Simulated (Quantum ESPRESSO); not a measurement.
```xyz
12
Lattice="5.0693 0.0000 0.0000 0.0000 5.0693 0.0000 0.0000 0.0000 7.2320" Properties=species:S:1:pos:R:3 pbc="T T T"
C      5.0125     0.0568     5.4240
C      2.4778     2.4778     0.0000
C      0.0568     5.0125     1.8080
C      2.5915     2.5915     3.6160
O      3.4565     1.7774     3.5503
O      0.7573     0.9218     5.3583
O      1.6128     3.2920     7.1663
O      4.3120     4.1475     1.7423
O      0.9218     0.7573     1.8737
O      3.2920     1.6128     0.0657
O      4.1475     4.3120     5.4897
O      1.7774     3.4565     3.6817
```
The cell was made here from a computed Materials Project entry: O5 and its equivalents moved by 0.04 Å along (0.87, 0.38, -0.32), space group kept. The parent is CO2 in P4₁2₁2; whether this form has been observed was not checked. Stability against distortions was not tested.

A lattice sum over point charges, one formal value an element (C +4, O -2), with no Sternheimer factor, costs far less than a self-consistent run. Taken along the main axis of each site's self-consistent tensor, it gives:

```
site                            V along that axis, point charges (a.u.)
------------------------------  ---------------------------------------
C (atoms 1, 2, 3, 4)                                             -0.679
O (atoms 5, 6, 7, 8, 9, 10, …)                                    0.680
```

Question: How do the values of the PAW reconstruction of the field gradient on a scalar-relativistic PBE ground state (a modified build of Quantum ESPRESSO, JTH datasets) compare?

Answer: 
```csv
site,"Vzz, PAW (a.u.)",PAW over point charges
C,-0.496,0.7
O,0.834,1.2
```
  Cores are frozen. Against all-electron runs on small test molecules, this scheme's |Vzz| missed by +9 % on C, −2 to +6 % on O.
